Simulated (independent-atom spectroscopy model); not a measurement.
## Data sheet for La₂TeI₂ from an independent-atom model

Density 5.458 g/cm³ (from a DFT-relaxed cell); formula mass 659 g/mol; mass fractions La 42.1 %, Te 19.4 %, I 38.5 %.

**Photon attenuation.** Computed as the mass-weighted sum of elemental attenuation coefficients from the Elam tables.

```tsv
hν (keV)	μ/ρ (cm²/g)	half-value layer (mm)	photo (%)	coherent (%)	incoherent (%)
2.04	2060	0.000616	99.6	0.4	0.0
4.7	574.8	0.00221	99.1	0.9	0.0
10	174.6	0.00728	98.3	1.6	0.0
15	59.42	0.0214	96.7	3.2	0.1
21.5	22.59	0.0562	94.2	5.4	0.4
40	23.37	0.0543	97.4	2.1	0.4
122.1	1.236	1.03	85.1	6.3	8.6
140.5	0.8696	1.46	81.1	7.0	11.9
511	0.09620	13.2	21.4	5.6	73.0
661.7	0.07740	16.4	14.3	4.2	81.5
```

**X-ray fluorescence.** Calculated with the Sherman equation for a thick sample under monochromatic light: primary fluorescence only, ideal detector. Only a fixed set of main lines is modelled (Kα, Kβ; from Sc Lℓ, Lη, Lα, Lβ1-4,6,15, Lγ1-3; from Gd Mα and Mβ, which are rough), and Siegbahn partners within 80 eV are merged at their weighted mean. Lines under 1 keV or 0.3 % are left out.

Conditions: 59.54 keV photons, incidence 45°, take-off 45° from the surface.

```tsv
energy (keV)	assignment	relative intensity	depth (μm)
3.936	I Lα1,2	0.43	3.1
4.649	La Lα1,2	0.49	2.2
27.202	Te Kα2	23.2	64
27.472	Te Kα1	43.7	65
28.317	I Kα2	53.1	68
28.612	I Kα1	100.0	69
30.978	Te Kβ1,3	14.9	77
31.704	Te Kβ2	3.0	80
32.276	I Kβ1,3	25.1	60
33.034	La Kα2	64.1	62
33.047	I Kβ2	5.2	62
33.442	La Kα1	77.8	41
37.720	La Kβ3	9.8	51
37.801	La Kβ1	19.0	52
38.728	La Kβ2	6.5	54
```

The depth is the 1/e sampling depth of each line in this geometry.

**Electron-excited X-ray lines.** Calculated thin-foil intensities (RBEB ionisation, xraylib yields and rates) for an ideal detector. Only a fixed set of main lines is modelled (Kα, Kβ; from Sc Lℓ, Lη, Lα, Lβ1-4,6,15, Lγ1-3; from Gd Mα and Mβ, which are rough), and Siegbahn partners within 80 eV are merged at their weighted mean. Lines under 0.5 % are left out.

Conditions: 120 keV beam, spectrum up to 20 keV.

```csv
energy (keV),assignment,relative intensity
3.335,Te Lℓ,1.9
3.485,I Lℓ,3.8
3.606,Te Lη,0.64
3.768,"Te Lα1,2",50.0
3.780,I Lη,1.3
3.936,"I Lα1,2",99.4
4.029,Te Lβ1,22.5
4.101,"Te Lβ3,4",9.2
4.121,La Lℓ,3.9
4.221,I Lβ1,44.6
4.292,"I Lβ3,4",18.3
4.302,"Te Lβ2,15",6.7
4.371,I Lβ6,0.81
4.508,"I Lβ2,15",13.9
4.529,La Lη,1.2
4.572,Te Lγ1,3.1
4.649,"La Lα1,2",100.0
4.803,I Lγ1,6.4
4.829,"Te Lγ2,3",1.9
5.042,La Lβ1,44.1
5.062,La Lβ4,6.7
5.065,"I Lγ2,3",3.9
5.143,La Lβ3,10.3
5.212,La Lβ6,0.89
5.384,"La Lβ2,15",16.3
5.792,La Lγ1,7.4
6.069,"La Lγ2,3",4.0
```
